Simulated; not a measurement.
A run. Input:

Input:
```yaml
crystal:
  lattice:
    - [4.3323239032, 0.0, 0.0]
    - [-2.1661619516, 3.7519025576, 0.0]
    - [0.0, 0.0, 4.4594649016]
  atoms:
    - { symbol: La, position: [0.0, 0.0, 0.0] }
    - { symbol: Ga, position: [0.3333333333, 0.6666666667, 0.5] }
    - { symbol: Ga, position: [0.6666666667, 0.3333333333, 0.5] }
kpoints:
  mp_grid: { grid: [23, 23, 19] }
hamiltonian:
  xc: pbe
  pseudopotentials: { kind: paw }
scf:
  occupations: { method: fermi_dirac, width: 0.1 }
elastic: { mode: relaxed_ion, stencil: two_point, amplitude: 0.005, f_tol: 0.0005 }
```

Output (shortened):

```
Pseudopotential: La, paw, valence charge 11
Pseudopotential: Ga, paw, valence charge 13
Functional definition: PBE
Crystal: 3 atoms, lattice volume = 72.486 Å³
Basis set: ecut = 420 eV, 1437 PW (Γ), exchange–correlation on 60×60×60 points (8 copies of the dense FFT grid, shifted against one another)
Bands: 23, of which v1, the nominal top of the filled ones, is band 19 counted from 1 (18 counted from 0)
Symmetry: 24 space group operations
Space group: P6/mmm (ITA 191), of the structure as read, at distance tolerance 4.2e-5 Å
k-points: 560 of 10051
SCF 1 converged in 12 iterations: F = -13818.268037 eV  dr2 = 7.55e-14
Crystal: 3 atoms, lattice volume = 72.124 Å³
Basis set: ecut = 420 eV, 1433 PW (Γ), exchange–correlation on 60×60×60 points (8 copies of the dense FFT grid, shifted against one another)
Symmetry: 8 space group operations
k-points: 1440 of 10051
SCF 2 converged in 12 iterations: F = -13818.267059 eV  dr2 = 4.56e-14
relax step   1: F+E_penalty+E_count = -13818.26705865 eV  Δ(F+E_penalty+E_count) = +0.000e0 eV  max|allowed force component| = 2.081e-2 eV/Å  Δτ_max = 0.0000 Å  (12 SCF iters, accepted)
Crystal: 3 atoms, lattice volume = 72.124 Å³
SCF 3 converged in 8 iterations: F = -13818.267086 eV  dr2 = 7.48e-14
relax step   2: F+E_penalty+E_count = -13818.26708562 eV  Δ(F+E_penalty+E_count) = -2.696e-5 eV  max|allowed force component| = 6.444e-3 eV/Å  Δτ_max = 0.0010 Å  (8 SCF iters, accepted)
Crystal: 3 atoms, lattice volume = 72.124 Å³
SCF 4 converged in 8 iterations: F = -13818.267088 eV  dr2 = 2.40e-14
relax step   3: F+E_penalty+E_count = -13818.26708847 eV  Δ(F+E_penalty+E_count) = -2.849e-6 eV  max|allowed force component| = 2.041e-5 eV/Å  Δτ_max = 0.0004 Å  (8 SCF iters, accepted)
Crystal: 3 atoms, lattice volume = 72.124 Å³
SCF 5 converged in 7 iterations: F = -13818.267088 eV  dr2 = 9.15e-14
Crystal: 3 atoms, lattice volume = 72.849 Å³
Basis set: ecut = 420 eV, 1461 PW (Γ), exchange–correlation on 60×60×60 points (8 copies of the dense FFT grid, shifted against one another)
SCF 6 converged in 12 iterations: F = -13818.267276 eV  dr2 = 3.26e-14
relax step   1: F+E_penalty+E_count = -13818.26727575 eV  Δ(F+E_penalty+E_count) = +0.000e0 eV  max|allowed force component| = 1.948e-2 eV/Å  Δτ_max = 0.0000 Å  (12 SCF iters, accepted)
Crystal: 3 atoms, lattice volume = 72.849 Å³
SCF 7 converged in 9 iterations: F = -13818.267302 eV  dr2 = 6.27e-15
relax step   2: F+E_penalty+E_count = -13818.26730244 eV  Δ(F+E_penalty+E_count) = -2.668e-5 eV  max|allowed force component| = 4.981e-4 eV/Å  Δτ_max = 0.0013 Å  (9 SCF iters, accepted)
Crystal: 3 atoms, lattice volume = 72.849 Å³
SCF 8 converged in 8 iterations: F = -13818.267302 eV  dr2 = 2.28e-14
Crystal: 3 atoms, lattice volume = 72.124 Å³
SCF 9 converged in 10 iterations: F = -13818.267607 eV  dr2 = 3.26e-14
Crystal: 3 atoms, lattice volume = 72.849 Å³
SCF 10 converged in 8 iterations: F = -13818.267353 eV  dr2 = 3.04e-14
Crystal: 3 atoms, lattice volume = 72.486 Å³
Basis set: ecut = 420 eV, 1449 PW (Γ), exchange–correlation on 60×60×60 points (8 copies of the dense FFT grid, shifted against one another)
Symmetry: 4 space group operations
k-points: 2628 of 10051
SCF 11 converged in 10 iterations: F = -13818.267739 eV  dr2 = 3.74e-14
relax step   1: F+E_penalty+E_count = -13818.26773851 eV  Δ(F+E_penalty+E_count) = +0.000e0 eV  max|allowed force component| = 1.748e-4 eV/Å  Δτ_max = 0.0000 Å  (10 SCF iters, accepted)
Crystal: 3 atoms, lattice volume = 72.486 Å³
SCF 12 converged in 7 iterations: F = -13818.267739 eV  dr2 = 5.87e-14
Crystal: 3 atoms, lattice volume = 72.486 Å³
SCF 13 converged in 10 iterations: F = -13818.267739 eV  dr2 = 3.81e-14
relax step   1: F+E_penalty+E_count = -13818.26773851 eV  Δ(F+E_penalty+E_count) = +0.000e0 eV  max|allowed force component| = 1.748e-4 eV/Å  Δτ_max = 0.0000 Å  (10 SCF iters, accepted)
Crystal: 3 atoms, lattice volume = 72.486 Å³
SCF 14 converged in 7 iterations: F = -13818.267739 eV  dr2 = 5.79e-14
SCF converged after 12 iterations
Free energy (F): -13818.268037 eV
Harris-Foulkes:  -13818.268037 eV  (|F-HF|=1.82e-12)
Internal energy: -13818.212477 eV  (E = F + TS)
E sigma→0 (E₀):  -13818.240257 eV
Entropy (-TS):   -0.055560 eV (-18.520 meV/atom)
Fermi energy:    10.288123 eV
--- Per-component energies (eV) ---
  E_band       = -96.563226
  E_kinetic    = 423.069021
  E_local      = -4414.194842  (includes V_loc(G=0)·N_el)
  E_nonlocal   = 939.635472
  E_hartree    = 2048.717474
  E_xc         = -278.488846
  E_vxc        = -264.741541  (∫ρ·V_xc dr)
  E_paw        = -9389.047270  (= ΣΔE_a)
  E_vpaw       = -877.766068  (= ΣTr[D̂ρ^β])
  E_aug_tail   = -0.000201  (compensation charges beyond the density's cutoff)
  E_ewald      = -3147.903284
  E_smearing   = -0.055560  (= −TS)
  E_closure    =  0.000000  (closes the sum)
  Σ components = -13818.268037   (vs F -13818.268037, Δ=0.00e0)
--- Forces (eV/Å), atoms counted from 1 ---
  atom   1  La     0.00000000     0.00000000     0.00000000
  atom   2  Ga     0.00000000     0.00000000     0.00000000
  atom   3  Ga     0.00000000     0.00000000     0.00000000
  max |Σ_I F_I| component: 0.0 eV/Å
--- Stress (GPa, compression-positive) ---
        0.043637       0.000000       0.000000
        0.000000       0.043637       0.000000
        0.000000       0.000000      -0.057347
  P = ⅓ Tr σ = 0.0100 GPa (0.100 kbar)
--- Band table (eV; the first three rows and the last of 560) ---
  k-point 0: bands = ["-22.2678", "-5.9815", "-5.8115", "-5.8115", "-4.1947", "-4.1340", "-4.1340", "-4.0983", "-4.0983", "-3.9504", "-3.9504", "-3.8793", "-3.8793", "-3.8341", "1.3735", "9.6701", "9.6701", "10.0489", "10.2196", "10.6663", "12.0824", "12.0824", "12.3029"]
  k-point 1: bands = ["-22.2675", "-5.9897", "-5.8110", "-5.8110", "-4.1941", "-4.1340", "-4.1340", "-4.0984", "-4.0984", "-3.9514", "-3.9514", "-3.8783", "-3.8783", "-3.8339", "1.3982", "9.6869", "9.6869", "9.7479", "10.4763", "10.6815", "12.0713", "12.0713", "12.3010"]
  k-point 2: bands = ["-22.2667", "-6.0132", "-5.8095", "-5.8095", "-4.1924", "-4.1340", "-4.1340", "-4.0988", "-4.0988", "-3.9543", "-3.9543", "-3.8755", "-3.8755", "-3.8332", "1.4705", "9.3354", "9.7369", "9.7369", "10.7268", "10.7698", "12.0345", "12.0345", "12.2950"]
  k-point 559: bands = ["-22.2333", "-6.1342", "-6.0312", "-6.0052", "-4.3379", "-4.1909", "-4.1791", "-4.1402", "-3.9678", "-3.9563", "-3.8578", "-3.8522", "-3.8401", "-3.6917", "3.9593", "4.2610", "8.4631", "9.6788", "9.7412", "12.1620", "12.2615", "12.3043", "12.3129"]
--- Elastic constants: 3 strain directions × 2 members + reference (group order 24) ---
  dense FFT box of the reference and of every strained cell: 30×30×30
  strains applied: 11, 33, 23; error gains …
  C = ∂σ_k/∂η_j (tension-positive GPa; Voigt order 11 22 33 23 13 12):
       148.753     36.099     33.837      0.000      0.000      0.000
        36.099    148.753     33.837      0.000      0.000      0.000
        33.739     33.739     98.354      0.000      0.000      0.000
         0.000      0.000      0.000     52.666      0.000      0.000
         0.000      0.000      0.000      0.000     52.666      0.000
         0.000      0.000      0.000      0.000      0.000     56.327
  reference stress σ⁰ (GPa):     -0.044     -0.044      0.057      0.000      0.000      0.000
  moduli (Voigt/Reuss/Hill, GPa): K = 67.02/64.52/65.77   G = 51.81/50.62/51.21   E = 121.98   ν = 0.191
  mechanically stable: yes (min eigenvalue of sym C = 52.67 GPa)
  strain η (Voigt 11):  stress-route row diagonal C_11 = 148.75 GPa, energy-path curvature d²(F+E_count+ΔE)/dδ²/Ω₀ = 148.77 GPa
         δ    σ_11 (GPa)             F (eV)   n_scf  n_hpsi   n_pw
    -5.000e-3      -0.7989      -13818.2670885       7  630622   1445   relax 3 steps, max|allowed force component| 2.04e-5 eV/Å
     5.000e-3       0.6886      -13818.2673024       8  655207   1469   relax 2 steps, max|allowed force component| 4.98e-4 eV/Å
  strain η (Voigt 33):  stress-route row diagonal C_33 = 98.35 GPa, energy-path curvature d²(F+E_count+ΔE)/dδ²/Ω₀ = 98.38 GPa
         δ    σ_33 (GPa)             F (eV)   n_scf  n_hpsi   n_pw
    -5.000e-3      -0.4379      -13818.2676072      10  322546   1445   relax 0 steps, max|allowed force component| 1.67e-16 eV/Å
     5.000e-3       0.5457      -13818.2673526       8  253202   1461   relax 0 steps, max|allowed force component| 2.16e-16 eV/Å
  strain η (Voigt 23):  stress-route row diagonal C_44 = 52.67 GPa, energy-path curvature d²(F+E_count+ΔE)/dδ²/Ω₀ = 52.68 GPa
         δ    σ_23 (GPa)             F (eV)   n_scf  n_hpsi   n_pw
    -5.000e-3      -0.2633      -13818.2677385       7  1153052   1452   relax 1 steps, max|allowed force component| 1.75e-4 eV/Å
     5.000e-3       0.2633      -13818.2677385       7  1152434   1452   relax 1 steps, max|allowed force component| 1.75e-4 eV/Å
```

Cost: roughly 60 core-minutes on shared cores.

The workflow started from a Materials Project entry (that database holds measured and hypothetical structures alike); the Crystallography Open Database files this formula in space group No. 191, but the cells were not matched. Its standing as an ambient phase is unchecked. The PBE relaxation kept the symmetry of its start; of distortions, only those at the zone centre were tested. As this level gives no gap, shear constants depend on the k-mesh and smearing (Fermi–Dirac, 0.1 eV here). Axis ratios of metals converge slowly with the k-mesh, so a and c are less sure than the volume. Scalar-relativistic: spin–orbit coupling is off unless named, which matters more the heavier the elements.

Potentials: the later of the program's two PAW sets.

The program is a plane-wave DFT code.
